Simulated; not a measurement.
Question: Each is relaxed and computed with plane-wave PAW r²SCAN. Which is the only one with a gap?
A. Lu2C, R-3m (Lu on 6c, C on 3b)
B. GdGe, Cmcm (Gd on 4c, Ge on 4c)
C. Ti2C, R-3m (Ti on 6c, C on 3b)
D. LiGdSe2, R-3m (Li on 3b, Gd on 3a, Se on 6c)

Answer: D, LiGdSe2, R-3m (Li on 3b, Gd on 3a, Se on 6c). LiGdSe2: gap 1.58 eV (indirect); Lu2C: metal; GdGe: metal; Ti2C: metal. The 4f shell is in the valence, and the state reached may lie above the lowest one. Spin orders computed, not proven ground states: LiGdSe2, R-3m (Li on 3b, Gd on 3a, Se on 6c) ferromagnetic; GdGe, Cmcm (Gd on 4c, Ge on 4c) ferromagnetic. Standing as an ambient phase not checked: LiGdSe2, R-3m (Li on 3b, Gd on 3a, Se on 6c); Lu2C, R-3m (Lu on 6c, C on 3b); GdGe, Cmcm (Gd on 4c, Ge on 4c); Ti2C, R-3m (Ti on 6c, C on 3b). Perhaps ordered models of mixed-site phases: LiGdSe2, R-3m (Li on 3b, Gd on 3a, Se on 6c). All cells were relaxed under the symmetry of their starts (and spin orders); stability against distortions was not tested throughout. Rows with no word on spin ran without spin polarisation. No Hubbard U is applied. Spin–orbit coupling is left out wherever it is not named.

Potentials: the later of the program's two PAW sets.
